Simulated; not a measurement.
# ReS2 and its competing phases

All numbers below come from DFT PBE, scalar-relativistic, plane waves, PAW. All cells share a 420 eV cutoff and Γ-centred k meshes spaced about 0.3 Å⁻¹ or finer (0.25 for metals, 2π included). No spin polarisation.

The zero of energy is the elements' standard structures at the same level; no fitted shifts are applied.

Temperature and zero-point effects are left out. No dispersion correction is applied, so the spacing and binding between layers, chains or molecules are poorly described (P6_3/mmc, P-1), and this can change margins and order among such cells. Spin–orbit coupling, which can matter for Re, is left out. The reference form of S is held partly by dispersion forces, which this level lacks.

The competitors are the elements and 1 reference phase of this chemical system (from databases or known types: ReS2), relaxed at the same level; other known phases may be missing.

The candidate was reached from: NbS2 type (P6_3/mmc).

```cif
data_structure
_symmetry_space_group_name_H-M 'P6_3/mmc'
_symmetry_Int_Tables_number 194
_cell_length_a 3.3112
_cell_length_b 3.3112
_cell_length_c 14.2105
_cell_angle_alpha 90.000
_cell_angle_beta 90.000
_cell_angle_gamma 120.000
_cell_volume 134.93
loop_
_atom_site_label
_atom_site_type_symbol
_atom_site_symmetry_multiplicity
_atom_site_Wyckoff_symbol
_atom_site_fract_x
_atom_site_fract_y
_atom_site_fract_z
_atom_site_occupancy
Re1 Re 2 b 0.00000 0.00000 0.75000 1
S1 S 4 f 0.33333 0.66667 0.35164 1
```

Q: Where does it stand against these competitors?

A: Not the lowest form: another structure of the same formula lies lower. Its formation energy is -0.270 eV/atom. The lowest competing phase at this composition is this:

```json
{"phase": "ReS2", "space group": "P-1 (No. 2)", "source": "Materials Project", "share of atoms": "1.0000", "ΔE_f (eV/atom)": "-0.585"}
```

The candidate lies 0.31 eV/atom above this phase (0.32 eV/atom from unrounded values). The candidate matches no cell in the subsets of the Crystallography Open Database and the Materials Project at hand. The margin is far too high for a likely synthesis.
